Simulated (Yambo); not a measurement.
Yambo input for a free-standing WSe2 monolayer (symmetry P-6m2, slab cell 16.3 Å high) under biaxial strain of +1.5 % in the plane (a = 3.320 Å, b = 3.320 Å, c = 16.300 Å, α = 90.00°, β = 90.00°, γ = 120.00°), on PBE (stringent potentials; pw.x of Quantum ESPRESSO, ONCV potentials, without SOC) wavefunctions on a 24×24×1 mesh:

```
rim_cut
optics
chi
dipoles
kernel
RandQpts= 1000000
RandGvec= 2 Ry
CUTGeo= "slab z"
FFTGvecs= 30 Ry
Chimod= "HARTREE"
NGsBlkXd= 2 Ry
% QpntsRXd
 1 | 1 |
%
% BndsRnXd
 20 | 59 |
%
GrFnTpXd= "R"
% EnRngeXd
 0.0 | 20.0 | eV
%
% DmRngeXd
 0.2 | 0.2 | eV
%
CGrdSpXd= 50
ETStpsXd= 161
% LongDrXd
 1.0 | 0.0 | 0.0 |
%
```

First lines of the file o-*.alpha_q1_inv_rpa_dyson:

```
Polarizability  ( -<<X>> ) @ Q(1):   1.00000000     0.00000000     0.00000000    [q->0 direction]
#
# Polarizability units: length
#
# [ X ] Hartree size     :   67
# [GEN] GF Energies     : Perdew, Burke & Ernzerhof(X)+Perdew, Burke & Ernzerhof(C)
# [GEN] Green`s Function     : Retarded
#
# [GEN] Gauge     : Length
# [GEN] [r,Vnl] included     : yes
#
#    E[1] [eV]     Im(alpha)     Re(alpha)     Im(alpha_o)     Re(alpha_o)
#
     0.000000     0.52440E-11     13.53028     0.60165E-18     14.26258
     0.125000     0.068276     13.55093     0.074272     14.28503
     0.250000     0.138877     13.61354     0.151164     14.35308
     0.375000     0.214412     13.72011     0.233620     14.46899
     0.500000     0.298136     13.87417     0.325329     14.63675
     0.625000     0.394518     14.08125     0.431379     14.86258
     0.750000     0.510243     14.34944     0.559412     15.15563
     0.875000     0.656184     14.69043     0.721921     15.52913
     1.000000     0.851680     15.12073     0.941214     16.00182
     1.125000     1.134582     15.66194     1.261137     16.59815
     1.250000     1.585561     16.33088     1.775416     17.33646
     1.375000     2.366392     17.07101     2.671833     18.14791
     1.500000     3.592767     17.56811     4.078888     18.65945
     1.625000     4.959835     17.38851     5.607397     18.37015
     1.750000     5.460783     16.80526     6.116694     17.69445
     1.875000     5.821094     17.02230     6.548213     17.91655
     2.000000     6.443707     17.12693     7.246462     17.98087
     2.125000     6.770515     17.58471     7.658040     18.49430
     2.250000     7.713237     18.68668     8.878732     19.66348
     2.375000     9.563862     19.88638     11.21560     20.79228
     2.500000     12.91280     20.65527     15.31697     21.02941
     2.625000     17.43634     18.86870     20.03933     17.64043
     2.750000     19.53668     14.29374     20.58800     11.97436
     2.875000     18.54586     10.82400     18.29364     9.022554
     3.000000     17.28893     9.629443     16.68496     8.489648
     3.125000     17.61652     8.980427     16.82150     8.048559
     3.250000     17.78707     6.940903     16.50458     6.437855
     3.375000     16.61338     5.340925     15.29500     5.603829
     3.500000     15.57026     5.181873     14.63197     5.898116
     3.625000     15.93424     5.017554     15.30337     5.843919
     3.750000     16.15243     3.563955     15.66688     4.468117
```
(The file goes on to the top of the energy range; α is in bohr.) Convergence of the RPA response with its 24×24×1 mesh was not tested.

Geometry strained from the cell relaxed with PBEsol, atoms relaxed again.
